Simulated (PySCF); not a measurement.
A molecule has these computed properties:

```
Property                                                                                                Value
-------------------------------------------------------------------------------------------------  ----------
dipole moment (r2SCAN/def2-TZVPD, PySCF; gas phase, geometry PBE-D3(BJ)/def2-TZVP)                     0.95 D
mean static polarisability (r2SCAN/def2-TZVPD, PySCF; gas phase, geometry PBE-D3(BJ)/def2-TZVP)    47.4 bohr³
orbital gap (CAM-B3LYP/def2-TZVPD, PySCF; gas phase, geometry r2SCAN-D4/def2-TZVP)                    6.42 eV
mean static polarisability (M06-2X/def2-TZVPD, PySCF; gas phase, geometry r2SCAN-D4/def2-TZVP)     46.1 bohr³
orbital gap (PBE/def2-TZVPD, PySCF; gas phase, geometry PBE-D3(BJ)/def2-TZVP)                         2.09 eV
dipole moment (PBE/def2-TZVPD, PySCF; gas phase, geometry PBE-D3(BJ)/def2-TZVP)                        0.94 D
mean static polarisability (PBE/def2-TZVPD, PySCF; gas phase, geometry PBE-D3(BJ)/def2-TZVP)       48.5 bohr³
dipole moment (M06-2X/def2-TZVPD, PySCF; gas phase, geometry r2SCAN-D4/def2-TZVP)                      1.19 D
mean static polarisability (CAM-B3LYP/def2-TZVPD, PySCF; gas phase, geometry r2SCAN-D4/def2-TZVP)  46.5 bohr³
```

### Question
Identify it.
A. CCl2F (SMILES F[C](Cl)Cl, multiplicity 2)
B. HClSi (SMILES [SiH]Cl)
C. H3ClSi (SMILES [SiH3]Cl)
D. Cl2Sc (SMILES [Cl][Sc][Cl], multiplicity 2)

### Answer
B, HClSi (SMILES [SiH]Cl). The others differ: H3ClSi (SMILES [SiH3]Cl) has orbital gap 6.49 eV (PBE/def2-TZVPD, PySCF; gas phase, geometry B3LYP-D3(BJ)/def2-TZVP) and dipole moment 1.27 D (PBE/def2-TZVPD, PySCF; gas phase, geometry B3LYP-D3(BJ)/def2-TZVP); CCl2F (SMILES F[C](Cl)Cl, multiplicity 2) has dipole moment 0.27 D (r2SCAN/def2-TZVPD, PySCF; gas phase, geometry B3LYP-D3(BJ)/def2-SVP) and dipole moment 0.28 D (PBE/def2-TZVPD, PySCF; gas phase, geometry TPSSh-D3(BJ)/def2-SVP); Cl2Sc (SMILES [Cl][Sc][Cl], multiplicity 2) has dipole moment 3.22 D (PBE/def2-TZVPD, PySCF; gas phase, geometry B3LYP-D3(BJ)/def2-TZVP) and mean static polarisability 111 bohr³ (PBE/def2-TZVPD, PySCF; gas phase, geometry B3LYP-D3(BJ)/def2-TZVP).
